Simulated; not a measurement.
**MnCl2: relaxation**

Launch command:

```bash
dft run input.yaml --threads 2 --pin off --max-ram 4096MiB --backend cpu --events-out ev --progress --plain --runs-dir out
```

input.yaml:

```yaml
crystal:
  lattice:
    - [5.88640665, 0.0, 0.0]
    - [0.0, 5.88640665, 0.0]
    - [0.0, 0.0, 3.86943928]
  atoms:
    - { symbol: Mn, position: [0.0, 0.0, 0.0], spin: 5.0 }
    - { symbol: Mn, position: [0.5, 0.5, 0.5], spin: -5.0 }
    - { symbol: Cl, position: [0.304, 0.304, 0.0] }
    - { symbol: Cl, position: [0.696, 0.696, 0.0] }
    - { symbol: Cl, position: [0.804, 0.196, 0.5] }
    - { symbol: Cl, position: [0.196, 0.804, 0.5] }
kpoints:
  mp_grid: { grid: [4, 4, 6], shift: [0, 0, 0] }
magnetization:
  spin_polarized: true
scf:
  occupations: { method: fermi_dirac }
  lower_state_search: "off"
hamiltonian:
  pseudopotentials: { kind: paw }
  xc: r2scan
basis:
  ecutwfc: 500
  fft_grid_basis: typed
relax:
  max_steps: 60
output:
  forces: true
  stress: true
  eigenvalues: true
  bader: true
  populations: true
  elf: true
  write_potential: true
  volumetric_format: npy
  dos:
    e_range: [-12, 8]
    de: 0.05
    projected: { site_lists: { Cl: [Cl], Mn: [Mn] } }
checkpoint:
  read: saved_state
```

Origin of the cell: a known structure type with other elements, at an estimated volume, so it need not be a known compound.

The smearing width isn't typed, so it takes its default of 0.1 eV.

The saved state is a converged single point of the same cell, with its larger moments on Mn1 up, Mn2 down.

Steps:

| step | ΔF (meV/atom) | max force component (eV/Å) | SCF iterations | step was |
| --- | --- | --- | --- | --- |
| 1 | 0.0 | 0.075 | 9 | accepted |
| 2 | -0.5 | 0.030 | 6 | accepted |
| 3 | -0.6 | 0.001 | 6 | accepted |

Before:

Space group P4_2/mnm (No. 136); the run's cell has a = 5.886 Å, b = 5.886 Å, c = 3.869 Å, α = 90.00°, β = 90.00°, γ = 90.00°. Shortest distances: Cl–Mn 2.53 Å, Cl–Cl 3.26 Å.

The relaxed structure.

Space group P4_2/mnm (No. 136); the run's cell has a = 5.886 Å, b = 5.886 Å, c = 3.869 Å, α = 90.00°, β = 90.00°, γ = 90.00°. Shortest distances: Cl–Mn 2.51 Å, Cl–Cl 3.30 Å.

```
CELL_PARAMETERS angstrom
5.88641 0.00000 0.00000
0.00000 5.88641 0.00000
0.00000 0.00000 3.86944
ATOMIC_POSITIONS crystal
Mn 0.00000 0.00000 0.00000
Mn 0.50000 0.50000 0.50000
Cl 0.30189 0.30189 0.00000
Cl 0.69811 0.69811 0.00000
Cl 0.80189 0.19811 0.50000
Cl 0.19811 0.80189 0.50000
```

| Property | Result |
| --- | --- |
| Free energy lowered by | 0.6 meV/atom |
| Final pressure | -0.13 GPa |
| Relaxation steps listed | 3 |
| Formation energy (elements under the same functional, gases as molecules, uncorrected) | -1.639 eV/atom |
| Gap on the mesh | 3.13 eV |
| Site moments at the end (small spheres, which read low) | Mn1 +4.4, Mn2 -4.4 μB |
| Total moment | 0.00 μB |

Caveats: the SCF threshold is looser than advised for a stress; the relaxation held the start's symmetry, so the end may be a saddle point.

Time: 2 min on 2 threads of Arm Neoverse V2, on a shared host, peak memory 0.97 GiB, from a saved density.
